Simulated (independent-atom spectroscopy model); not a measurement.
**Sr₃Fe₂Cl₂O₅: microprobe k-ratios**

Material: Sr₃Fe₂Cl₂O₅, density 4.722 g/cm³ (from a cell in the Crystallography Open Database). Simulated microprobe data: single-scattering Monte Carlo (8000 tracks, Dirac elastic cross sections, Joy-Luo stopping), k-ratios against notional pure-element standards, absorption on the way out, no fluorescence or Coster-Kronig feeding. H to Be give no line. Absorption of lines under 1 keV comes from tables that are poor there, so their k-ratios are uncertain by tens of per cent; lines near an edge of the matrix are ill-defined too.

Beam 20 keV at normal incidence, take-off angle 40°.

```csv
line,mass share (%),k-ratio,k / mass fraction,escaping fraction,mean depth (nm)
Sr Lα,50.0,0.418,0.84,0.64,620
Fe Kα,21.3,0.206,0.97,0.95,500
Cl Kα,13.5,0.0941,0.70,0.60,590
O Kα,15.2,0.0348,0.23,0.10,660
```

Run: 0.83 s of CPU time on 1 thread of Intel(R) Xeon(R) Processor @ 2.60GHz (shared host), peak memory 0.87 GiB. The time includes the standards where they had not yet been cached.
